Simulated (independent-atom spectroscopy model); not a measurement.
X-ray reflectivity of PbS / GaN

Calculated: specular X-ray reflectivity by Parratt recursion with Névot-Croce roughness and Henke factors; no beam divergence or background; θ is the grazing angle of incidence, not 2θ. Photon energy 17479.3 eV; layers from the top.

```
layer  density (g/cm³)  thickness (nm)  roughness of its top (nm)
  PbS             6.71            5.55                        0.6
  GaN             6.15       substrate                       0.39
```

(θ (°), log₁₀ R): (0.100, -0.07), (0.150, -0.21), (0.200, -1.46), (0.250, -1.95), (0.300, -2.29), (0.350, -2.62), (0.400, -2.96), (0.450, -3.32), (0.500, -3.65), (0.550, -3.89), (0.600, -4.05), (0.650, -4.21), (0.700, -4.41), (0.750, -4.68), (0.800, -5.01), (0.850, -5.36), (0.900, -5.60), (0.950, -5.70), (1.000, -5.80), (1.050, -5.96), (1.100, -6.23), (1.150, -6.62), (1.200, -7.14), (1.250, -7.54), (1.300, -7.50), (1.350, -7.45), (1.400, -7.55), (1.450, -7.80), (1.500, -8.23), (1.550, -8.98)

The reflectivity stays below one half from 0.2° on. Away from its ends the grid shows 1 minimum deeper than 0.02 in log₁₀ R, and log₁₀ R is -9.0 at 1.55°.
